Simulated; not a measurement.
HgTe in space group P3_121 (No. 152; Hg on 3a, Te on 3b), the unnamed program at the PBE level (PAW). The conduction-band minimum lies at Γ, with 1 equivalent valley. Second derivatives d²E/dk² of the lowest band at one valley (eV·Å²), along Cartesian directions:

```
direction  d²E/dk²
---------  -------
[100]        8.017
[010]        8.017
[001]        28.62
[110]        8.017
[101]        18.33
[011]        18.33
```

Task: Find the principal effective masses, the density-of-states mass and the conductivity mass.

Result: Off-diagonal terms follow from H_xy = H[110] − (H_xx + H_yy)/2, and m*/mₑ = 7.620 eV·Å² over each eigenvalue: 0.27, 0.95, 0.95. One valley's DOS mass (m₁m₂m₃)^(1/3) = 0.62, conductivity mass 3/(Σ 1/mᵢ) = 0.51 mₑ.

Task: What effective density of states Nc follows at 300 K for parabolic valleys?

Result: Nc = 2.509e19 × 1 × (0.62)^(3/2) ≈ 1.2e19 cm⁻³.

The first step of the workflow began from a Materials Project structure, measured or hypothetical; the Crystallography Open Database copy checked does not list it. It is not the phase usual at ambient conditions (space group No. 216). Symmetry was held in the PBE relaxation; whether a distortion lowers the energy is not shown. Spin–orbit coupling is left out wherever it is not named.

Potentials: the later of the program's two PAW sets.

Edges and masses are those of Kohn–Sham bands, whose gap is no quasiparticle gap.
